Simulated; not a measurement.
Screening note. A room-temperature photon detector needs heavy atoms to stop the photon, a gap wide enough for low dark current and narrow enough for many carriers.

The yardstick is CdTe. Photon energy 140 keV. Assumed: pair-creation energy 2.8 E_g + 0.6 eV (Klein's empirical rule), Fano factor 0.1, photoelectric stopping ∝ Z⁴ per atom, which holds roughly here since the photon lies above the K edge of every element up to Bi. The spin–orbit shift found at the semilocal level is added to the hybrid gap.

Methods, by column: HSE06 gap: HSE06 on the PBEsol cell, no spin–orbit coupling; spin–orbit shift: PBEsol, with minus without spin–orbit coupling; Z_eff: fourth root of the mean Z⁴ of the formula; volume per atom: PBEsol, relaxed cell.

Runs started from generated or typed cells of the structure named: CdTe. Not checked to be the ambient phase: CaCd2P2 (P-3m1, hP5); BaO2 (I4/mmm, tI6); K2PdBr4 (P4/mmm, tP7). A high-temperature form, not the room-temperature phase: WO3 (P2₁/c, mP16). Spin–orbit coupling is left out unless named.

The figures follow from the printed values by these rules: gap = HSE06 + shift; w = 2.8 E_g + 0.6 eV; pairs = photon energy/w; width = 2.355 √(F w E); stopping per length ∝ Z_eff⁴/V.

| crystal | HSE06 gap (eV) | spin–orbit shift (eV) | Z_eff | V (Å³/atom) | gap estimate (eV) | pair energy (eV) | pairs | Fano-limited width (eV) | stopping (relative) |
|---|---|---|---|---|---|---|---|---|---|
| WO3 (P2₁/c, mP16) | 2.88 | −0.09 | 52.3 | 13.56 | 2.790 | 8.412 | 16600 | 808 | 3.0 |
| CdTe (zinc blende), reference | 1.62 | −0.27 | 50.1 | 34.15 | 1.350 | 4.380 | 32000 | 583 | 1.00 |
| CaCd2P2 (P-3m1, hP5) | 1.74 | −0.02 | 38.4 | 21.64 | 1.720 | 5.416 | 25800 | 648 | 0.78 |
| BaO2 (I4/mmm, tI6) | 3.78 | −0.01 | 42.6 | 16.03 | 3.770 | 11.156 | 12500 | 931 | 1.11 |
| K2PdBr4 (P4/mmm, tP7) | 2.61 | −0.09 | 35.2 | 33.07 | 2.520 | 7.656 | 18300 | 771 | 0.25 |

Q: One entry in the column «stopping (relative)» was worked out wrongly. Which, and what should it be?

A: The row of CaCd2P2 (P-3m1, hP5) shows 0.78. From its own inputs, relative stopping: (38.4/50.1)⁴ × 34.15/21.64 = 0.54. The other rows agree with the rules.

With the correction: In order of relative stopping, highest first: WO3 (P2₁/c, mP16) (3.0 ± 0.60), BaO2 (I4/mmm, tI6) (1.11 ± 0.22) ≈ CdTe (1.00 ± 0.20), CaCd2P2 (P-3m1, hP5) (0.54 ± 0.11), K2PdBr4 (P4/mmm, tP7) (0.25 ± 0.050). The ± follows from allowances picked for this note (volume per atom 1 %, 20 % for the model), carried to first order and added in quadrature, each row's own inputs moving alone; ≈ joins neighbours closer than their two ± added in quadrature. 1 of the 4 others clearly beat the reference on this figure.

Only gap estimates over 1.2 eV were drawn, for low dark current. Only the photoelectric part is compared; Compton scattering adds to the stopping, most in the lighter rows, and below a K edge the order can change altogether. Trapping and ion migration, which decide whether charge is collected, are not computed. Where several phases of a formula are at hand, those over 0.1 eV/atom above the lowest were not drawn (by r²SCAN where it compared them, else by the largest value; a layered or molecular lowest phase counts only with a dispersion term); other phases could lie lower still. Rows were sampled with a lean to familiar crystals, related or not, whatever their agreement with measurement; tables with many equal figures were not kept. Limits of the draw: gap of 1.2 to 4 eV, Z_eff over 30, shift under 0.8 eV; no unfamiliar magnets, and cubic perovskites only if shown or known to be stable. As a rule kept out of such tables: 4f compounds, open-shell compounds run without a Hubbard term, cells found unstable in the tests at hand, cells close to a higher symmetry, and runs set to a pressure or over 12 % in volume from the crystal's fullest run.
